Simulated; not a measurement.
An input:

Input:
```yaml
crystal:
  lattice:
    - [4.4187862596, 0.0, 0.0]
    - [0.0, 4.4187862596, 0.0]
    - [0.0, 0.0, 3.1636664591]
  atoms:
    - { symbol: Os, position: [0.0, 0.0, 0.0] }
    - { symbol: Os, position: [0.5, 0.5, 0.5] }
    - { symbol: O, position: [0.3090700393, 0.3090700393, 0.0] }
    - { symbol: O, position: [0.6909299607, 0.6909299607, 0.0] }
    - { symbol: O, position: [0.1909299607, 0.8090700393, 0.5] }
    - { symbol: O, position: [0.8090700393, 0.1909299607, 0.5] }
kpoints:
  mp_grid: { grid: [9, 9, 13] }
  band_path:
    path:
      - [[0.0, 0.0, 0.0], [0.0, 0.5, 0.0], [0.5, 0.5, 0.0], [0.0, 0.0, 0.0], [0.0, 0.0, 0.5], [0.0, 0.5, 0.5], [0.5, 0.5, 0.5], [0.0, 0.0, 0.5]]  # Γ-X-M-Γ-Z-R-A-Z
      - [[0.0, 0.5, 0.0], [0.0, 0.5, 0.5]]  # X-R
      - [[0.5, 0.5, 0.0], [0.5, 0.5, 0.5]]  # M-A
    npoints: 12
basis: { xc_grid: 2 }
hamiltonian:
  xc: lda
  pseudopotentials: { kind: paw }
scf:
  n_extra_bands: 12
  convergence: { dr2_threshold: 0.0000000001 }
  occupations: { method: gaussian, width: 0.05 }
checkpoint: { write: metal.run }
output:
  forces: true
  stress: true
  eigenvalues: true
  cutoff_correction: 700 eV
  dos:
    e_range: [-15.0, 12.0]
    de: 0.05
    nscf_kmesh: { grid: [14, 14, 20] }
    projected: { site_lists: { cell: [O, Os] } }
```

Task: How many symmetry operations and irreducible k-points will the run report?

Result: 16 operations, 105 of 1053 k-points.

Task: With a cutoff of 420 eV, how many plane waves at Γ?

Result: 1211.

It took roughly 60 core-seconds on shared server cores.

Space group P4_2/mnm (rutile). The first step of the workflow began from a Materials Project structure, measured or hypothetical; the Crystallography Open Database files this formula in space group No. 136, but the cells were not matched. Its standing as an ambient phase is unchecked. The cell was relaxed with LDA under the symmetry of its start; of distortions, only those at the zone centre were tested. The run is not spin-polarised. Scalar-relativistic: spin–orbit coupling is off unless named, which matters more the heavier the elements.

Potentials: the later of the program's two PAW sets.

The program is a plane-wave DFT code.
